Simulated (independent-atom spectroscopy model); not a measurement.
# X-ray reflectivity of Pt / GaN

Model calculation of the specular X-ray reflectivity by Parratt recursion with Névot-Croce roughness and Henke factors; no beam divergence or background; θ is the grazing angle of incidence, not 2θ. Photon energy 10000 eV; layers from the top.

| layer | density (g/cm³) | thickness (nm) | roughness of its top (nm) |
| --- | --- | --- | --- |
| Pt | 19.02 | 23.1 | 0.42 |
| GaN | 6.15 | substrate | 0.94 |

```tsv
θ (°)	log₁₀ R
0.08	-0.01
0.11	-0.02
0.14	-0.02
0.17	-0.03
0.2	-0.03
0.23	-0.04
0.26	-0.05
0.29	-0.06
0.32	-0.07
0.35	-0.08
0.38	-0.11
0.41	-0.16
0.44	-0.34
0.47	-0.76
0.5	-0.81
0.53	-1.37
0.56	-1.26
0.59	-1.27
0.62	-1.73
0.65	-1.90
0.68	-1.66
0.71	-1.78
0.74	-2.20
0.77	-2.31
0.8	-2.10
0.83	-2.14
0.86	-2.45
0.89	-2.70
0.92	-2.54
0.95	-2.48
0.98	-2.65
1.01	-2.93
1.04	-2.96
1.07	-2.85
1.1	-2.88
1.13	-3.07
1.16	-3.25
1.19	-3.23
1.22	-3.18
1.25	-3.25
```

The reflectivity stays below one half from 0.44° on. Away from its ends the grid shows 6 minima deeper than 0.02 in log₁₀ R, and log₁₀ R is -3.2 at 1.25°.
